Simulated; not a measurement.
Single point with r2SCAN, no spin polarisation. Cutoff 500 eV, PAW datasets, 12×12×8 Γ-centred k mesh, fermi-dirac filling (width 0.1 eV).

Computed maps in the lattice plane spanned by b (left to right, 3.18 Å, 10 points from zero) and c (bottom to top, 4.48 Å, 14 points from zero), 90° apart, at height 0.333 along a. The fields are smooth PAW ones with compensation charges, not the true ones near nuclei.

Valence density. Digits on a logarithmic scale: 0 up to 0.03 e/Å³, each further digit a factor of 1.6, 9 from 1.3 e/Å³ up:
```
5555667766
5555555555
4444333333
3443221112
2332110001
1221111111
1000123331
1001246653
2001468974
3112479975
4223578975
5444577876
5555676576
6555677776
```

ELF. Ten even steps from '0' (0.01) to '9' (1.00):
```
6546787787
4333467765
2343223322
2563100000
2674000000
0341000000
0000038850
0000499996
2001799999
2001799998
2111589996
4333444444
6656630016
7667873367
```

**Question.** The cell is BH. Which atoms lie within 0.2 Å of this plane, and where (fractions of b and c)?

**Answer.** B at (0.67, 0.07), H at (0.67, 0.34). The whole cell:
```
CELL_PARAMETERS angstrom
3.17596 0.00000 0.00000
-1.58798 2.75047 0.00000
0.00000 0.00000 4.47786
ATOMIC_POSITIONS crystal
B 0.33330 0.66670 0.07500
B 0.66670 0.33330 0.92500
H 0.33330 0.66670 0.33796
H 0.66670 0.33330 0.66204
```

Origin: a known structure type with other elements, at an estimated volume, so it need not be a known compound.

Time and hardware: the run behind this (4 atoms in its input) took 45 s on one thread (processor not recorded). The program was a development build.
